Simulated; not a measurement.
Input:

Input:
```yaml
crystal:
  lattice:
    - [2.6765601059, 0.0, 0.0]
    - [0.0, 2.6765601059, 0.0]
    - [0.0, 0.0, 5.1061738292]
  atoms:
    - { symbol: Fe, position: [0.0, 0.0, 0.0] }
    - { symbol: Si, position: [0.5, 0.5, 0.7281715135] }
    - { symbol: Si, position: [0.5, 0.5, 0.2718284865] }
kpoints:
  mp_grid: { grid: [15, 15, 8] }
  band_path:
    path:
      - [[0.0, 0.0, 0.0], [0.0, 0.5, 0.0], [0.5, 0.5, 0.0], [0.0, 0.0, 0.0], [0.0, 0.0, 0.5], [0.0, 0.5, 0.5], [0.5, 0.5, 0.5], [0.0, 0.0, 0.5]]  # Γ-X-M-Γ-Z-R-A-Z
      - [[0.0, 0.5, 0.0], [0.0, 0.5, 0.5]]  # X-R
      - [[0.5, 0.5, 0.0], [0.5, 0.5, 0.5]]  # M-A
    npoints: 12
basis: { xc_grid: 2 }
hamiltonian:
  xc: pbesol
  pseudopotentials: { kind: paw }
scf:
  n_extra_bands: 8
  convergence: { dr2_threshold: 0.0000000001 }
  occupations: { method: gaussian, width: 0.05 }
checkpoint: { write: metal.run }
output:
  forces: true
  stress: true
  eigenvalues: true
  cutoff_correction: 700 eV
  dos:
    e_range: [-15.0, 12.0]
    de: 0.05
    nscf_kmesh: { grid: [23, 23, 12] }
    projected: { site_lists: { cell: [Fe, Si] } }
```

Output (shortened):

```
Pseudopotential: Fe, paw, valence charge 16
Pseudopotential: Si, paw, valence charge 4
Functional definition: PBEsol
Crystal: 3 atoms, lattice volume = 36.580 Å³
Basis set: ecut = 420 eV, 741 PW (Γ), exchange–correlation on 36×36×72 points (8 copies of the dense FFT grid, shifted against one another)
Bands: 20, of which v1, the nominal top of the filled ones, is band 12 counted from 1 (11 counted from 0)
Symmetry: 16 space group operations
Space group: P4/mmm (ITA 123), of the structure as read, at distance tolerance 3.3e-5 Å
k-points: 180 of 1800
SCF iter   1: F=—  HF=-5693.366122 eV  |F-HF|=—  |Δ(HF+E_count)|=         —  Δρ=1.29e-2  dr2=3.45e-2  ethr=1.77e-3  ⟨swp⟩=5.2  Hψ=18318  notcnv=0  defer=36
preconditioner: auto → none
SCF iter   2: F=—  HF=-5693.360634 eV  |F-HF|=—  |Δ(HF+E_count)|=   5.49e-3  Δρ=4.12e-3  dr2=3.55e-3  ethr=1.44e-4  ⟨swp⟩=2.0  Hψ=6013  notcnv=0  defer=382
SCF iter   3: F=—  HF=-5693.360119 eV  |F-HF|=—  |Δ(HF+E_count)|=   5.15e-4  Δρ=5.86e-4  dr2=7.90e-5  ethr=1.48e-5  ⟨swp⟩=2.4  Hψ=4246  notcnv=0  defer=382
SCF iter   4: F=—  HF=-5693.360173 eV  |F-HF|=—  |Δ(HF+E_count)|=   5.39e-5  Δρ=9.37e-5  dr2=1.35e-6  ethr=3.29e-7  ⟨swp⟩=2.6  Hψ=4750  notcnv=0  defer=382
SCF iter   5: F=—  HF=-5693.360178 eV  |F-HF|=—  |Δ(HF+E_count)|=   4.67e-6  Δρ=2.42e-5  dr2=8.79e-8  ethr=5.63e-9  ⟨swp⟩=2.3  Hψ=5166  notcnv=0  defer=382
SCF iter   6: F=—  HF=-5693.360178 eV  |F-HF|=—  |Δ(HF+E_count)|=   2.95e-9  Δρ=5.73e-6  dr2=6.22e-9  ethr=3.66e-10  ⟨swp⟩=2.0  Hψ=4538  notcnv=0  defer=382
SCF iter   7: F=—  HF=-5693.360178 eV  |F-HF|=—  |Δ(HF+E_count)|=  6.28e-11  Δρ=1.86e-6  dr2=1.09e-9  ethr=2.59e-11  ⟨swp⟩=2.0  Hψ=3940  notcnv=0  defer=382
SCF iter   8: F=-5693.360178 eV  HF=-5693.360178 eV  |F-HF|=2.82e-11  |Δ(HF+E_count)|=  3.01e-10  Δρ=2.39e-7  dr2=3.37e-11  ethr=1.00e-12  ⟨swp⟩=7.4  Hψ=17784  notcnv=0
SCF 1 converged in 8 iterations: F = -5693.360178 eV  dr2 = 3.37e-11
NSCF: frozen V_eff on 111 k-points
NSCF: frozen V_eff on 546 k-points
SCF converged after 8 iterations
Free energy (F): -5693.360178 eV
Harris-Foulkes:  -5693.360178 eV  (|F-HF|=2.82e-11)
Internal energy: -5693.358354 eV  (E = F + TS)
E sigma→0 (E₀):  -5693.359266 eV
Entropy (-TS):   -0.001824 eV (-0.608 meV/atom)
Estimated correction to a cutoff of 700 eV: -0.003231 eV
Fermi energy:    14.436668 eV
--- Per-component energies (eV) ---
  E_band       = -220.803938
  E_kinetic    = 448.850799
  E_local      = -3504.363729  (includes V_loc(G=0)·N_el)
  E_nonlocal   = 264.165502
  E_hartree    = 1561.970014
  E_xc         = -232.986114
  E_vxc        = -253.759686  (∫ρ·V_xc dr)
  E_paw        = -2330.868727  (= ΣΔE_a)
  E_vpaw       = -299.637758  (= ΣTr[D̂ρ^β])
  E_aug_tail   = 0.000911  (compensation charges beyond the density's cutoff)
  E_ewald      = -1900.369334
  E_core_change = 0.242323  (= ΣΔE_core)
  E_smearing   = -0.001824  (= −TS)
  E_closure    = 0.000000  (closes the sum)
  Σ components = -5693.360178   (vs F -5693.360178, Δ=0.00e0)
  [band-id]    e_kinetic+e_local+e_nonlocal+2·e_hartree+e_vxc+e_vpaw+e_augmentation_tail = -220.803932   (vs E_band -220.803938, Δ=5.84e-6)
--- Forces (eV/Å), atoms counted from 1 ---
  atom   1  Fe     0.00000000     0.00000000     0.00000000
  atom   2  Si     0.00000000     0.00000000     0.00021549
  atom   3  Si     0.00000000     0.00000000    -0.00021549
  max |Σ_I F_I| component: 6.94e-18 eV/Å
--- Stress (GPa, compression-positive) ---
       -0.004032       0.000000       0.000000
        0.000000      -0.004032       0.000000
        0.000000       0.000000      -0.002336
  P = ⅓ Tr σ = -0.0035 GPa (-0.035 kbar)
--- Band table (eV; the first three rows and the last of 180) ---
  k-point 0: bands = ["-72.3795", "-38.6258", "-38.6258", "-38.5143", "0.3787", "5.2110", "6.3711", "10.7906", "12.7372", "12.9038", "12.9038", "13.8053", "19.0093", "19.0093", "20.9614", "21.5689", "22.4487", "22.5619", "24.1207", "24.1207"]
  k-point 1: bands = ["-72.3795", "-38.6258", "-38.6258", "-38.5143", "0.4669", "4.4714", "7.2010", "10.7934", "12.6994", "12.8969", "12.8969", "13.8053", "19.1109", "19.1109", "19.9586", "21.3783", "22.7696", "23.1924", "23.4858", "23.4858"]
  k-point 2: bands = ["-72.3795", "-38.6258", "-38.6258", "-38.5143", "0.7298", "3.4650", "8.4497", "10.8001", "12.5625", "12.8806", "12.8806", "13.8055", "18.5214", "19.4043", "19.4043", "21.0658", "22.5135", "22.5135", "23.1222", "23.9486"]
  k-point 179: bands = ["-72.3536", "-38.7496", "-38.7495", "-38.4838", "6.9085", "8.6528", "9.1132", "10.2470", "10.9306", "11.1149", "12.6944", "14.4178", "14.6363", "14.8166", "16.0555", "17.4414", "18.4984", "18.6994", "21.8150", "22.7704"]
```

Cost: about 26 core-seconds (a rough figure) on shared cores.

The first step of the workflow began from a Materials Project structure, measured or hypothetical; the Crystallography Open Database files this formula in space group No. 123, but the cells were not matched. Whether it is the stable phase at ambient conditions was not checked. Symmetry was held in the PBEsol relaxation; of distortions, only those at the zone centre were tested. The run is not spin-polarised.

Potentials: the later of the program's two PAW sets.

The program is a plane-wave DFT code.
